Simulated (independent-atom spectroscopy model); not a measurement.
Calculated thin-foil intensities (RBEB ionisation, xraylib yields and rates) for an ideal detector. Only a fixed set of main lines is modelled (Kα, Kβ; from Sc Lℓ, Lη, Lα, Lβ1-4,6,15, Lγ1-3; from Gd Mα and Mβ, which are rough), and Siegbahn partners within 80 eV are merged at their weighted mean. Lines under 0.5 % are left out. Conditions: 120 keV beam, spectrum up to 10 keV.

**Question.** Every element of the compound shows at least one peak. Which elements are present, and in what ratio?

```tsv
energy (keV)	relative intensity
0.743	7.4
0.760	1.9
0.851	100.0
0.868	27.5
0.940	5.3
1.686	0.73
1.922	18.6
1.996	7.9
2.010	56.3
2.068	1.2
2.136	2.5
7.472	97.6
8.265	13.2
```

In this model the signal per atom, relative to the largest, is 0.898 for the peak at 0.851, 1.00 for the peak at 1.922, 0.867 for the peak at 2.010.

**Answer.** Y₂Ni₁₂P₇. Assignments: 0.743 Ni Lℓ, 0.760 Ni Lη, 0.851 Ni Lα1,2, 0.868 Ni Lβ1, 0.940 Ni Lβ3,4, 1.686 Y Lℓ, 1.922 Y Lα1,2, 1.996 Y Lβ1, 2.010 P Kα1,2, 2.068 Y Lβ3,4, 2.136 P Kβ1,3, 7.472 Ni Kα1,2, 8.265 Ni Kβ1,3. Intensity over signal per atom gives Ni 100.0/0.898 ≈ 110, Y 18.6/1.00 ≈ 19, P 56.3/0.867 ≈ 65, in the ratio 12 : 2 : 7.
